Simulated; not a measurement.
# Defects and dopants in YbSn2Pd

Calculated with a plane-wave PAW code (scalar-relativistic, PAW set soft_2), not measured. The host crystal, relaxed (Kohn–Sham gap 0.00 eV):

Space group Cmcm (No. 63). a = 4.464 Å, b = 11.258 Å, c = 7.428 Å, α = 90.00°, β = 90.00°, γ = 90.00°
```json
{"atom": "Yb", "site": "4c", "symmetry": "m2m", "x": "0.0000", "y": "0.4281", "z": "0.2500"}
{"atom": "Sn", "site": "8f", "symmetry": "m..", "x": "0.0000", "y": "0.1387", "z": "0.0418"}
{"atom": "Pd", "site": "4c", "symmetry": "m2m", "x": "0.5000", "y": "0.1986", "z": "0.2500"}
```

Atoms are relaxed in small periodic supercells at the host's cell. Formation energies are those of the neutral defect, with atoms from and to the elements' standard states and no corrections; they are left out where an element with a U changes, an open 4f shell is known to end too high at times, atoms moved far or the cell holds a carrier in a band. Distances are those to the atoms of the nearest element, out to 1.25 times the shortest (mean and range); atoms of other elements can lie among them. They are left out where the atom moved off its site or the cell is too small to hold the shell. Moments under 0.05 μB aren't shown.

| defect | method | host atoms | formation energy (eV) | nearest element, host → defect (Å) |
| --- | --- | --- | --- | --- |
| Pd on a Sn site + Sn on a Pd site | PBE | 32 | ? | – |
| Zr on a Pd site | PBE | 32 | 1.60 | 6 Sn: 2.81 (2.80 to 2.84) → 2.93 |
| Pd vacancy | PBE | 32 | 1.71 | 6 Sn: 2.81 (2.80 to 2.84) → 2.73 (2.72 to 2.74) |

Q: What does the calculation give for the withheld row?

A: formation energy (eV): 1.20.

Among the PBE rows the formation energy rises in the order Pd on a Sn site + Sn on a Pd site (1.20), Zr on a Pd site (1.60), Pd vacancy (1.71).

Caveats: 4f shell without a U, which puts 4f levels too near the Fermi level; one start alone; small cells.

Wall-clock times, where recorded: PBE single point (3 runs, 32 atoms), 7.4 to 24 s each; PBE cell relaxation (3 runs, 8 atoms), 33 to 76 s each; PBE relaxation (3 runs, 31 to 32 atoms), 3.3 to 12 min each. They ran on 8 threads of Arm Neoverse V1 or Intel Xeon 6975P-C (Granite Rapids). Launch command: `dft run input.yaml --threads 8 --pin off --max-ram 14336MiB --backend cpu --events-out ev --progress --plain --runs-dir out`. The times give a sense of scale, and aren't a controlled comparison. The machines were shared, so the times are rough. The program was a development build.
